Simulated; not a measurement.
A run. Input:

Input:
```yaml
crystal:
  lattice:
    - [4.1050365833, 0.0, 0.0]
    - [-2.0525182917, 3.5550659646, 0.0]
    - [0.0, 0.0, 4.1183974952]
  atoms:
    - { symbol: Gd, position: [0.6666666667, 0.3333333333, 0.0] }
    - { symbol: Zn, position: [0.3333333333, 0.6666666667, 0.5] }
    - { symbol: Si, position: [0.0, 0.0, 0.5] }
kpoints:
  mp_grid: { grid: [12, 12, 10] }
hamiltonian:
  xc: r2scan
  pseudopotentials: { kind: paw }
magnetization: { spin_polarized: true }
scf:
  occupations: { method: gaussian, width: 0.05 }
relax:
  f_tol: 0.01
  max_steps: 60
  cell: { stress_tol: 0.008 }
output: { eigenvalues: true, populations: true }
```

Output (shortened):

```
Gd: projections on atomic orbitals take those of the free atom [Kr 4d10] 4f7 5s2 5p6 5d1 6s2, of charge +0.00 (hamiltonian.pseudopotentials.projection_atoms) …
Pseudopotential: Gd, paw, valence charge 18
Pseudopotential: Zn, paw, valence charge 12
Pseudopotential: Si, paw, valence charge 4
Functional definition: r2SCAN
Crystal: 3 atoms, lattice volume = 60.103 Å³
Basis set: ecut = 500 eV, 1533 PW (Γ), exchange–correlation on 120×120×128 points (64 copies of the dense FFT grid, shifted against one another)
Bands: 25, of which v1, the nominal top of the filled ones, is band 17 counted from 1 (16 counted from 0)
Symmetry: 12 space group operations
Space group: P-6m2 (ITA 187), of the structure as read, at distance tolerance 3.9e-5 Å
k-points: 114 of 1440 (time reversal used)
Mixer restart at iter 1: flushing history
spin=Collinear: Kerker preconditioning applied to the charge; magnetization (m = ρ↑ − ρ↓) channel mixes plain (no charge-response kernel on spin).
Mixer restart at iter 5: flushing history
SCF 1 converged in 16 iterations: F = -13313.034018 eV  dr2 = 8.58e-9
relax step   1: F+E_penalty+E_count = -13313.03401837 eV  Δ(F+E_penalty+E_count) = +0.000e0 eV  max|allowed force component| = 1.696e-16 eV/Å  Δτ_max = 0.0000 Å  P = +0.009 GPa  Ω = 60.103 Å³  (16 SCF iters, dr2 threshold 1.00e-7 eV, accepted)
Crystal: 3 atoms, lattice volume = 60.069 Å³
This step starts from the density that it was given
spin=Collinear: Kerker preconditioning applied to the charge; magnetization (m = ρ↑ − ρ↓) channel mixes plain (no charge-response kernel on spin).
SCF 2 converged in 7 iterations: F = -13313.034038 eV  dr2 = 2.77e-9
relax step   2: F+E_penalty+E_count = -13313.03403824 eV  Δ(F+E_penalty+E_count) = -1.987e-5 eV  max|allowed force component| = 5.243e-17 eV/Å  Δτ_max = 0.0000 Å  P = +0.035 GPa  Ω = 60.069 Å³  energy of the carried Pulay correction = +8.473e-6 eV  (7 SCF …
Crystal: 3 atoms, lattice volume = 60.090 Å³
spin=Collinear: Kerker preconditioning applied to the charge; magnetization (m = ρ↑ − ρ↓) channel mixes plain (no charge-response kernel on spin).
SCF 3 converged in 6 iterations: F = -13313.034036 eV  dr2 = 2.40e-9
relax step   3: F+E_penalty+E_count = -13313.03403633 eV  Δ(F+E_penalty+E_count) = +1.908e-6 eV  max|allowed force component| = 6.168e-17 eV/Å  Δτ_max = 0.0000 Å  P = +0.008 GPa  Ω = 60.090 Å³  energy of the carried Pulay correction = +2.829e-6 eV  (6 SCF …
Crystal: 3 atoms, lattice volume = 60.095 Å³
spin=Collinear: Kerker preconditioning applied to the charge; magnetization (m = ρ↑ − ρ↓) channel mixes plain (no charge-response kernel on spin).
SCF 4 converged in 6 iterations: F = -13313.034035 eV  dr2 = 8.36e-11
relax step   4: F+E_penalty+E_count = -13313.03403530 eV  Δ(F+E_penalty+E_count) = +1.032e-6 eV  max|allowed force component| = 1.141e-16 eV/Å  Δτ_max = 0.0000 Å  P = +0.001 GPa  Ω = 60.095 Å³  energy of the carried Pulay correction = +1.664e-6 eV  (6 SCF …
Crystal: 3 atoms, lattice volume = 60.095 Å³
spin=Collinear: Kerker preconditioning applied to the charge; magnetization (m = ρ↑ − ρ↓) channel mixes plain (no charge-response kernel on spin).
SCF 5 converged in 12 iterations: F = -13313.034031 eV  dr2 = 1.78e-14
relax step   5: F+E_penalty+E_count = -13313.03403054 eV  Δ(F+E_penalty+E_count) = +4.759e-6 eV  max|allowed force component| = 1.079e-16 eV/Å  Δτ_max = 0.0000 Å  P = +0.001 GPa  Ω = 60.095 Å³  stress off target by 1.74e-3 GPa  SCF on the basis re-selected at …
the relaxation's final electronic state is not compared with the one that a single-point calculation of its input finds at the relaxed geometry …
SCF converged after 12 iterations
Stability not checked (another_mixer)
Magnetization: -7.3860 μB (13.3070 up, 20.6930 down)
Absolute magnetization: 7.5521 μB (∫|ρ↑−ρ↓|, with the PAW one-centre terms)
Spin contamination: 0.0295 ħ² per cell (⟨S²⟩ above its minimum at these occupations)
Per-site moments (μB) at R_I (Å): [(-7.176383829200921, 1.2949276773381633), (-0.001299473054317549, 0.9779174027808792), (0.04614050883017441, 0.9779174027808792)]
Free energy (F): -13313.034031 eV
Harris-Foulkes:  -13313.034031 eV  (|F-HF|=0.00e0)
Internal energy: -13313.032536 eV  (E = F + TS)
E sigma→0 (E₀):  -13313.033283 eV
Entropy (-TS):   -0.001494 eV (-0.498 meV/atom)
Fermi energy:    11.763169 eV
--- Per-component energies (eV) ---
  E_band       = 25.457907
  E_kinetic    = 575.861087
  E_local      = -3827.113403  (includes V_loc(G=0)·N_el)
  E_nonlocal   = 917.687038
  E_hartree    = 1611.422624
  E_xc         = -404.498945
  E_vxc        = -391.274136  (∫ρ·V_xc dr)
  E_paw        = -8828.772376  (= ΣΔE_a)
  E_vpaw       = -493.069066  (= ΣTr[D̂ρ^β])
  E_aug_tail   = -0.000066  (compensation charges beyond the density's cutoff)
  E_vtau       = 20.521199  (kinetic-family band-sum trace: ∫τ·v_τ [+ j·A + Jᵃ·Aᵃ] dr)
  E_ewald      = -3357.698768
  E_core_change = 0.080273  (= ΣΔE_core)
  E_smearing   = -0.001494  (= −TS)
  E_closure    = 0.000000  (closes the sum)
  Σ components = -13313.034031   (vs F -13313.034031, Δ=0.00e0)
--- Forces (eV/Å), atoms counted from 1 ---
  atom   1  Gd     0.00000000     0.00000000     0.00000000
  atom   2  Zn     0.00000000     0.00000000     0.00000000
  atom   3  Si     0.00000000     0.00000000     0.00000000
  max |Σ_I F_I| component: 1.20e-16 eV/Å
--- Stress (GPa, compression-positive) ---
        0.001739       0.000000       0.000000
        0.000000       0.001739       0.000000
        0.000000       0.000000      -0.000333
  P = ⅓ Tr σ = 0.0010 GPa (0.010 kbar)
--- Band table (eV; the first three rows and the last of 228) ---
  k-point 0 ↑: bands = ["-31.4257", "-9.2424", "-9.1003", "-9.1003", "1.2413", "3.8005", "3.8005", "4.1237", "4.1237", "4.1683", "10.8891", "10.8891", "11.0867", "11.9751", "12.8646", "13.3209", "13.3209", "13.4680", "13.4680", "13.6391", "13.8090", …
  k-point 1 ↑: bands = ["-31.4251", "-9.2629", "-9.0986", "-9.0986", "1.3273", "3.7970", "3.7970", "4.1224", "4.1224", "4.1870", "10.3811", "10.9558", "10.9558", "12.4649", "12.9346", "13.3133", "13.3133", "13.4756", "13.4756", "13.6392", "13.8754", …
  k-point 2 ↑: bands = ["-31.4236", "-9.3159", "-9.0941", "-9.0941", "1.5623", "3.7883", "3.7883", "4.1185", "4.1185", "4.2444", "9.3129", "11.1448", "11.1448", "12.8879", "13.1460", "13.2832", "13.2832", "13.5033", "13.5033", "13.6395", "14.1537", "14.3075", …
  k-point 113 ↓: bands = ["-35.1507", "-12.0103", "-11.9099", "-11.9073", "3.0167", "3.9714", "4.0370", "4.0478", "4.0506", "4.9952", "5.8437", "6.3668", "6.3794", "6.3807", "6.3833", "6.4106", "6.4227", "6.4709", "8.6786", "9.6198", "10.6311", "14.8978", …
--- Relaxed structure (4 steps of the walk, 4 accepted, 1 SCFs on fresh bases) ---
  F+E_penalty+E_count = -13313.03403054 eV   max|allowed force component| = 1.079e-16 eV/Å   (the final SCF, on the basis selected at the relaxed cell)
  cell:  # Å, volume = 60.0947 Å³
    - [4.10618818720553, 2.8875484833956158e-11, 0.0]
    - [-2.053094093627772, 3.5560632828251233, 0.0]
    - [0.0, 0.0, 4.115547601948621]
  atoms:
    - { symbol: Gd, position: [0.6666666666666667, 0.33333333333333326, 0.0] }
    - { symbol: Zn, position: [0.3333333333333334, 0.6666666666666666, 0.5] }
    - { symbol: Si, position: [0.0, 0.0, 0.5] }
--- Löwdin populations: 3 sites ---
  site symbol       q [e]    m [muB]
     0     Gd     17.9629    -7.4836
     1     Zn     10.6836     0.0027
     2     Si      5.0061     0.1145
  spilling = 0.010215 (of n_electrons = 34.000000)
```

Cost: roughly 10 core-minutes on shared cores.

The first step of the workflow began from a Materials Project structure, measured or hypothetical; the Crystallography Open Database copy checked does not list it. With Zn and Si taken as one species the cell has the higher symmetry P6/mmm, so it may be an ordered model of a mixed-site phase. Its standing as an ambient phase is unchecked. The r²SCAN relaxation kept the symmetry of its start; its stability against distortions is not shown here. The run shown started spin-polarised, from site moments left out of the input above, and ended ferromagnetic; the last run of the workflow is ferromagnetic, chosen from 5 collinear starts compared on coarse meshes (ties went to the first, and starts can fall back to one state), not a proven ground state. The 4f shell is in the valence, and the state reached may lie above the lowest one. No Hubbard U is applied. Spin–orbit coupling is left out wherever it is not named.

Potentials: the later of the program's two PAW sets.

The program is a plane-wave DFT code.
